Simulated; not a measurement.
How far is this SnBiF3 from the hull?

Theory: DFT PBE, scalar-relativistic, plane waves, PAW. All cells share a 420 eV cutoff and Γ-centred k meshes spaced at most about 0.3 Å⁻¹ (about 0.25 or finer for metals, 2π included). No spin polarisation.

The zero of energy is the elements' standard structures at the same level (F₂ as a molecule); no fitted shifts are applied. The references include grey tin.

These are static total energies at zero pressure. Spin–orbit coupling, which can matter for Bi, is left out.

The competitors are the elements and 9 reference phases of this chemical system (from databases or known types, among them BiF3, BiF5, Sn3Bi, Sn3F8, SnBi, SnBi3, SnF2, SnF3), relaxed at the same level; other known phases may be missing.

The candidate was reached from: perovskite family, tilts a0a0a0.

```cif
data_structure
_symmetry_space_group_name_H-M 'Pm-3m'
_symmetry_Int_Tables_number 221
_cell_length_a 4.6686
_cell_length_b 4.6686
_cell_length_c 4.6686
_cell_angle_alpha 90.000
_cell_angle_beta 90.000
_cell_angle_gamma 90.000
_cell_volume 101.76
loop_
_atom_site_label
_atom_site_type_symbol
_atom_site_symmetry_multiplicity
_atom_site_Wyckoff_symbol
_atom_site_fract_x
_atom_site_fract_y
_atom_site_fract_z
_atom_site_occupancy
Sn1 Sn 1 a 0.00000 0.00000 0.00000 1
Bi1 Bi 1 b 0.50000 0.50000 0.50000 1
F1 F 3 d 0.50000 0.00000 0.00000 1
```

Problem. Is it stable, and against what?

Solution. Not stable. Its formation energy is -1.331 eV/atom. The lowest competing mixture at this composition is this:

```
phase          space group             source  share of atoms  ΔE_f (eV/atom)
   Bi                    -            element          0.1333           0.000
 BiF3        Pnma (No. 62)  Materials Project          0.2667          -2.420
 SnF2  P2_12_12_1 (No. 19)  Materials Project          0.6000          -2.265
```

The mixture lies at -2.004 eV/atom, and the candidate lies 0.67 eV/atom above it. The candidate matches no cell in the subsets of the Crystallography Open Database and the Materials Project at hand. A phase this far over the hull is unlikely to be made. It has the cubic perovskite type.
